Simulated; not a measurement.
BaO:
```xyz
2
Lattice="0.0000 2.7656 2.7656 2.7656 0.0000 2.7656 2.7656 2.7656 0.0000" Properties=species:S:1:pos:R:3 pbc="T T T"
Ba     0.0000     0.0000     0.0000
O      2.7656     2.7656     2.7656
```

Relaxed with HSE06.

Problem. Give charges and volumes of the independent atoms from Bader basins, HSE06 in a plane-wave PAW code.

Solution. 

| atom | Bader charge (e) | Bader volume (Å³) |
|---|---|---|
| Ba1 | +1.50 | 24.7 |
| O2 | -1.50 | 17.6 |

Space group Fm-3m (rock salt). The cell was relaxed with HSE06 under the symmetry of its start. Spin–orbit coupling is left out wherever it is not named.

Potentials: the later of the program's two PAW sets.
